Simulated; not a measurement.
Input:

Input:
```yaml
crystal:
  lattice:
    - [-4.3651087403, 4.3651087403, 4.3651087403]
    - [4.3651087403, -4.3651087403, 4.3651087403]
    - [4.3651087403, 4.3651087403, -4.3651087403]
  atoms:
    - { symbol: Y, position: [0.0, 0.2878856332, 0.2878856332] }
    - { symbol: Y, position: [0.0, 0.7121143668, 0.7121143668] }
    - { symbol: Y, position: [0.2878856332, 0.0, 0.2878856332] }
    - { symbol: Y, position: [0.7121143668, 0.0, 0.7121143668] }
    - { symbol: Y, position: [0.2878856332, 0.2878856332, 0.0] }
    - { symbol: Y, position: [0.7121143668, 0.7121143668, 0.0] }
    - { symbol: Si, position: [0.5, 0.5, 0.5] }
    - { symbol: Si, position: [0.5, 0.0, 0.0] }
    - { symbol: Si, position: [0.0, 0.0, 0.5] }
    - { symbol: Si, position: [0.0, 0.5, 0.0] }
    - { symbol: Ni, position: [0.6579265339, 0.328963267, 0.328963267] }
    - { symbol: Ni, position: [0.3420734661, 0.671036733, 0.671036733] }
    - { symbol: Ni, position: [0.328963267, 0.0, 0.671036733] }
    - { symbol: Ni, position: [0.671036733, 0.0, 0.328963267] }
    - { symbol: Ni, position: [0.0, 0.328963267, 0.671036733] }
    - { symbol: Ni, position: [0.0, 0.671036733, 0.328963267] }
    - { symbol: Ni, position: [0.328963267, 0.6579265339, 0.328963267] }
    - { symbol: Ni, position: [0.671036733, 0.3420734661, 0.671036733] }
    - { symbol: Ni, position: [0.671036733, 0.328963267, 0.0] }
    - { symbol: Ni, position: [0.328963267, 0.671036733, 0.0] }
    - { symbol: Ni, position: [0.328963267, 0.328963267, 0.6579265339] }
    - { symbol: Ni, position: [0.671036733, 0.671036733, 0.3420734661] }
kpoints:
  mp_grid: { grid: [7, 7, 7] }
hamiltonian:
  xc: r2scan
  pseudopotentials: { kind: paw }
scf:
  occupations: { method: gaussian, width: 0.05 }
relax:
  f_tol: 0.01
  max_steps: 60
  cell: { stress_tol: 0.015 }
output: { eigenvalues: true }
```

Output (shortened):

```
Pseudopotential: Y, paw, valence charge 11
Pseudopotential: Si, paw, valence charge 4
Pseudopotential: Ni, paw, valence charge 18
Functional definition: r2SCAN
Crystal: 22 atoms, lattice volume = 332.694 Å³
Basis set: ecut = 500 eV, 8391 PW (Γ), exchange–correlation on 240×240×240 points (64 copies of the dense FFT grid, shifted against one another)
Bands: 179, of which v1, the nominal top of the filled ones, is band 149 counted from 1 (148 counted from 0)
Symmetry: 48 space group operations
Space group: Im-3m (ITA 229), of the structure as read, at distance tolerance 6.9e-5 Å
k-points: 20 of 343
SCF 1 converged in 11 iterations: F = -95872.201002 eV  dr2 = 7.71e-8
relax step   1: F+E_penalty+E_count = -95872.20100164 eV  Δ(F+E_penalty+E_count) = +0.000e0 eV  max|allowed force component| = 1.668e-2 eV/Å  Δτ_max = 0.0000 Å  P = +0.019 GPa  Ω = 332.694 Å³  (11 SCF iters, dr2 threshold 1.00e-7 eV, accepted)
Crystal: 22 atoms, lattice volume = 332.468 Å³
SCF 2 converged in 10 iterations: F = -95872.201350 eV  dr2 = 9.83e-9
relax step   2: F+E_penalty+E_count = -95872.20135031 eV  Δ(F+E_penalty+E_count) = -3.487e-4 eV  max|allowed force component| = 3.575e-2 eV/Å  Δτ_max = 0.0051 Å  P = +0.012 GPa  Ω = 332.468 Å³  energy of the carried Pulay correction = +1.475e-4 eV  (10 SCF …
Crystal: 22 atoms, lattice volume = 332.686 Å³
SCF 3 converged in 8 iterations: F = -95872.201616 eV  dr2 = 1.36e-8
relax step   3: F+E_penalty+E_count = -95872.20161643 eV  Δ(F+E_penalty+E_count) = -2.661e-4 eV  max|allowed force component| = 9.236e-3 eV/Å  Δτ_max = 0.0025 Å  P = -0.052 GPa  Ω = 332.686 Å³  energy of the carried Pulay correction = +5.418e-6 eV  (8 SCF …
Crystal: 22 atoms, lattice volume = 332.649 Å³
SCF 4 converged in 8 iterations: F = -95872.201697 eV  dr2 = 6.09e-9
relax step   4: F+E_penalty+E_count = -95872.20169677 eV  Δ(F+E_penalty+E_count) = -8.034e-5 eV  max|allowed force component| = 2.337e-3 eV/Å  Δτ_max = 0.0007 Å  P = -0.037 GPa  Ω = 332.649 Å³  energy of the carried Pulay correction = +2.945e-5 eV  (8 SCF …
Crystal: 22 atoms, lattice volume = 332.553 Å³
SCF 5 converged in 8 iterations: F = -95872.201775 eV  dr2 = 1.18e-9
relax step   5: F+E_penalty+E_count = -95872.20177494 eV  Δ(F+E_penalty+E_count) = -7.817e-5 eV  max|allowed force component| = 4.743e-5 eV/Å  Δτ_max = 0.0004 Å  P = -0.001 GPa  Ω = 332.553 Å³  energy of the carried Pulay correction = +9.202e-5 eV  (8 SCF …
Crystal: 22 atoms, lattice volume = 332.553 Å³
SCF 6 converged in 7 iterations: F = -95872.201663 eV  dr2 = 1.09e-12
relax step   6: F+E_penalty+E_count = -95872.20166313 eV  Δ(F+E_penalty+E_count) = +1.118e-4 eV  max|allowed force component| = 6.392e-5 eV/Å  Δτ_max = 0.0000 Å  P = -0.001 GPa  Ω = 332.553 Å³  stress off target by 1.17e-3 GPa  SCF on the basis re-selected at …
SCF converged after 7 iterations
Free energy (F): -95872.201663 eV
Harris-Foulkes:  -95872.201663 eV  (|F-HF|=2.91e-11)
Internal energy: -95872.193267 eV  (E = F + TS)
E sigma→0 (E₀):  -95872.197465 eV
Entropy (-TS):   -0.008397 eV (-0.382 meV/atom)
Fermi energy:    14.615168 eV
--- Per-component energies (eV) ---
  E_band       = -4726.553473
  E_kinetic    = 5428.945570
  E_local      = -60904.772051  (includes V_loc(G=0)·N_el)
  E_nonlocal   = 8087.220144
  E_hartree    = 26256.053106
  E_xc         = -2176.275949
  E_vxc        = -2962.377289  (∫ρ·V_xc dr)
  E_paw        = -38878.782154  (= ΣΔE_a)
  E_vpaw       = -7075.309294  (= ΣTr[D̂ρ^β])
  E_aug_tail   = 0.002788  (compensation charges beyond the density's cutoff)
  E_vtau       = 187.630325  (kinetic-family band-sum trace: ∫τ·v_τ [+ j·A + Jᵃ·Aᵃ] dr)
  E_ewald      = -33679.754445
  E_core_change = -4.830276  (= ΣΔE_core)
  E_smearing   = -0.008397  (= −TS)
  E_closure    =  0.000000  (closes the sum)
  Σ components = -95872.201663   (vs F -95872.201663, Δ=0.00e0)
--- Forces (eV/Å), atoms counted from 1 ---
  atom   1  Y     -0.00006392     0.00000000     0.00000000
  atom   2  Y      0.00006392     0.00000000     0.00000000
  atom   3  Y      0.00000000    -0.00006392     0.00000000
  atom   4  Y      0.00000000     0.00006392     0.00000000
  atom   5  Y      0.00000000     0.00000000    -0.00006392
  atom   6  Y      0.00000000     0.00000000     0.00006392
  atom   7  Si     0.00000000     0.00000000     0.00000000
  atom   8  Si     0.00000000     0.00000000     0.00000000
  atom   9  Si     0.00000000     0.00000000     0.00000000
  atom  10  Si     0.00000000     0.00000000     0.00000000
  atom  11  Ni     0.00000000     0.00001821     0.00001821
  atom  12  Ni     0.00000000    -0.00001821    -0.00001821
  atom  13  Ni    -0.00001821     0.00000000     0.00001821
  atom  14  Ni     0.00001821     0.00000000    -0.00001821
  atom  15  Ni     0.00000000    -0.00001821     0.00001821
  atom  16  Ni     0.00000000     0.00001821    -0.00001821
  atom  17  Ni     0.00001821     0.00000000     0.00001821
  atom  18  Ni    -0.00001821     0.00000000    -0.00001821
  atom  19  Ni     0.00001821    -0.00001821     0.00000000
  atom  20  Ni    -0.00001821     0.00001821     0.00000000
  atom  21  Ni     0.00001821     0.00001821     0.00000000
  atom  22  Ni    -0.00001821    -0.00001821     0.00000000
  max |Σ_I F_I| component: 4.66e-18 eV/Å
--- Stress (GPa, compression-positive) ---
       -0.001172       0.000000       0.000000
        0.000000      -0.001172       0.000000
        0.000000       0.000000      -0.001172
  P = ⅓ Tr σ = -0.0012 GPa (-0.012 kbar)
--- Band table (eV; the first three rows and the last of 20) ---
  k-point 0: bands = ["-92.2451", "-92.2397", "-92.2397", "-92.2397", "-92.2344", "-92.2344", "-92.2344", "-92.2303", "-92.2303", "-92.2298", "-92.2298", "-92.2298", "-51.3255", "-51.3255", "-51.3255", "-51.3245", "-51.3245", "-51.3121", "-51.3121", …
  k-point 1: bands = ["-92.2449", "-92.2400", "-92.2397", "-92.2395", "-92.2344", "-92.2344", "-92.2344", "-92.2317", "-92.2309", "-92.2298", "-92.2292", "-92.2287", "-51.3312", "-51.3292", "-51.3263", "-51.3220", "-51.3185", "-51.3134", "-51.3124", …
  k-point 2: bands = ["-92.2443", "-92.2408", "-92.2397", "-92.2389", "-92.2344", "-92.2344", "-92.2344", "-92.2333", "-92.2315", "-92.2298", "-92.2284", "-92.2277", "-51.3360", "-51.3332", "-51.3280", "-51.3203", "-51.3158", "-51.3129", "-51.3129", …
  k-point 19: bands = ["-92.2412", "-92.2401", "-92.2398", "-92.2398", "-92.2386", "-92.2344", "-92.2344", "-92.2344", "-92.2299", "-92.2298", "-92.2298", "-92.2254", "-51.3449", "-51.3320", "-51.3320", "-51.3320", "-51.3161", "-51.3161", "-51.3161", …
--- Relaxed structure (5 steps of the walk, 5 accepted, 1 SCFs on fresh bases) ---
  F+E_penalty+E_count = -95872.20166313 eV   max|allowed force component| = 6.392e-5 eV/Å   (the final SCF, on the basis selected at the relaxed cell)
  cell:  # Å, volume = 332.5533 Å³
    - [-4.364492634789775, 4.364492634789775, 4.364492634789775]
    - [4.364492634789775, -4.364492634789775, 4.364492634789775]
    - [4.364492634789775, 4.364492634789775, -4.364492634789775]
  atoms:
    - { symbol: Y, position: [0.0, 0.2876420238450171, 0.2876420238450171] }
    - { symbol: Y, position: [0.0, 0.7123579761549829, 0.7123579761549829] }
    - { symbol: Y, position: [0.2876420238450171, 0.0, 0.2876420238450171] }
    - { symbol: Y, position: [0.7123579761549829, 0.0, 0.7123579761549829] }
    - { symbol: Y, position: [0.2876420238450171, 0.2876420238450171, 0.0] }
    - { symbol: Y, position: [0.7123579761549829, 0.7123579761549829, 0.0] }
    - { symbol: Si, position: [0.5, 0.5, 0.5] }
    - { symbol: Si, position: [0.5, 0.0, 0.0] }
    - { symbol: Si, position: [0.0, 0.0, 0.5] }
    - { symbol: Si, position: [0.0, 0.5, 0.0] }
    - { symbol: Ni, position: [0.6586588352997674, 0.3293294176498837, 0.3293294176498837] }
    - { symbol: Ni, position: [0.34134116470023246, 0.6706705823501162, 0.6706705823501162] }
    - { symbol: Ni, position: [0.32932941764988377, 0.0, 0.6706705823501162] }
    - { symbol: Ni, position: [0.6706705823501162, 0.0, 0.32932941764988377] }
    - { symbol: Ni, position: [0.0, 0.32932941764988377, 0.6706705823501162] }
    - { symbol: Ni, position: [0.0, 0.6706705823501162, 0.32932941764988377] }
    - { symbol: Ni, position: [0.3293294176498837, 0.6586588352997674, 0.3293294176498837] }
    - { symbol: Ni, position: [0.6706705823501162, 0.34134116470023246, 0.6706705823501162] }
    - { symbol: Ni, position: [0.6706705823501162, 0.32932941764988377, 0.0] }
    - { symbol: Ni, position: [0.32932941764988377, 0.6706705823501162, 0.0] }
    - { symbol: Ni, position: [0.3293294176498837, 0.3293294176498837, 0.6586588352997674] }
    - { symbol: Ni, position: [0.6706705823501162, 0.6706705823501162, 0.34134116470023246] }
```

Cost: about 9 core-minutes (a rough figure) on shared cores.

The workflow started from a Materials Project entry (that database holds measured and hypothetical structures alike); the Crystallography Open Database copy checked does not list it. Whether it is the stable phase at ambient conditions was not checked. The r²SCAN relaxation kept the symmetry of its start; whether a distortion lowers the energy is not shown. The run is not spin-polarised. Spin–orbit coupling is left out wherever it is not named.

Potentials: the later of the program's two PAW sets.

The program is a plane-wave DFT code.
